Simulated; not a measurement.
Relaxed candidate structures of InSe:

A. P4/mmm (No. 123), tP2; a = b = 4.211 Å, c = 2.838 Å, α = β = γ = 90.00°; In 1c (0.500, 0.500, 0.000); Se 1a (0.000, 0.000, 0.000); non-magnetic

B. F-43m (No. 216), cF8, zinc blende type; a = 6.514 Å, b = 6.514 Å, c = 6.514 Å, α = 90.00°, β = 90.00°, γ = 90.00°; Se 4d (0.750, 0.750, 0.750); In 4a (0.000, 0.000, 0.000); non-magnetic

C. P6/mmm (No. 191), hP6; a = b = 5.850 Å, c = 5.812 Å, α = β = 90.00°, γ = 120.00°; In 3f (0.000, 0.500, 0.000); Se 3g (0.500, 0.500, 0.500); non-magnetic

D. P6₃/mmc (No. 194), hP8; a = b = 4.0430 Å, c = 17.4329 Å, α = β = 90.00°, γ = 120.00°; In 4f (0.333, 0.667, 0.170); Se 4f (0.667, 0.333, 0.098); non-magnetic

E. P1 (No. 1), aP8; a = b = 4.1418 Å, c = 17.4185 Å, α = 89.98°, β = 89.96°, γ = 60.01°; close to P6₃mc at 0.1 Å; In 1a (0.012, 0.165, 0.986); In 1a (0.678, 0.832, 0.486); In 1a (0.679, 0.831, 0.749); In 1a (0.012, 0.165, 0.249); Se 1a (0.012, 0.165, 0.841); Se 1a (0.678, 0.832, 0.341); Se 1a (0.345, 0.499, 0.554); Se 1a (0.345, 0.498, 0.054); non-magnetic

F. I4mm (No. 107), tI12; a = b = 5.128 Å, c = 13.085 Å, α = β = γ = 90.00°; In 2a (0.000, 0.000, 0.338); In 2a (0.000, 0.000, 0.568); In 2a (0.000, 0.000, 0.057); Se 4b (0.000, 0.500, 0.143); Se 2a (0.000, 0.000, 0.866); non-magnetic

Q: Rank these by energy per atom (lowest first), as r2SCAN (plane waves to 500 eV, PAW, scalar-relativistic) gives it.

A: D (reference, the lowest of the structures calculated here), E (+0.137 eV/atom), B (+0.34 eV/atom), F (+0.36 eV/atom), A (+0.38 eV/atom), C (+0.74 eV/atom)

Q: Give each candidate's band gap.

A: No gap: A, B, C, F. D: 0.95 eV (no spin-orbit coupling); E: 0.68 eV (no spin-orbit coupling).

 1 generated cell of layers, chains or molecules, poorly bound without dispersion, is left out. Each run could gain symmetry but not lose that of its start, so entries can be saddle points. From databases, or of a type measured for this composition: P6₃/mmc, hP8, non-magnetic; the others are generated cells (placed on structure types, drawn at random, substituted or restacked) that were not matched to a known phase here. Each structure is listed in the lowest spin state found for it. Static energies at zero pressure. Each cell has its own k-point mesh; energy differences are given only to the digits this allows. No spin polarisation in the result. Without a van der Waals term the distances between weakly bound units are poorly fixed.
